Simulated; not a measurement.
A geometry of ScF3 away from equilibrium: step 27 of the relaxation of a relaxed ScF3 cell shaken by Gaussian noise of σ = 0.08 Å a coordinate. Calculation: PBEsol (plane waves to 420 eV, PAW, scalar-relativistic). Γ-centred k-mesh 6×6×6 on the run's cell (coarser than for final values), Fermi–Dirac smearing 0.05 eV.

```yaml
crystal:
  lattice:
    - [4.27556, 0.43399, 0.57824]
    - [0.43399, 5.17181, 0.45889]
    - [0.57824, 0.45889, 4.12903]
  atoms:
    - { symbol: F, position: [0.21318, 0.99616, 0.56603] }
    - { symbol: F, position: [0.81459, 0.86924, 0.30863] }
    - { symbol: F, position: [0.81459, 0.36924, 0.30863] }
    - { symbol: F, position: [0.08256, 0.49100, 0.70238] }
    - { symbol: F, position: [0.54662, 0.24748, 0.91487] }
    - { symbol: F, position: [0.41600, 0.74232, 0.05122] }
    - { symbol: Sc, position: [0.10825, 0.11975, 0.02729] }
    - { symbol: Sc, position: [0.52092, 0.61874, 0.58997] }
```

Problem. Which atoms carry the largest force, and which way does it point?

Solution. 0.01 eV/Å, on F1, F4, F5, F6 (atoms numbered as listed); on F6 its components are (0.00, 0.00, 0.00).

Problem. What is the pressure?

Solution. +2.9 GPa, compression positive.

Problem. How much energy per atom can still be gained by relaxing?

Solution. 0.03 eV/atom; the path ends in P-1 (No. 2).

No spin polarisation in the result.

The end of the path is a generated cell of ScF3: the first start was made by placing the elements on the sites of a structure type, and the end was not matched to a known phase here, so it may be hypothetical.
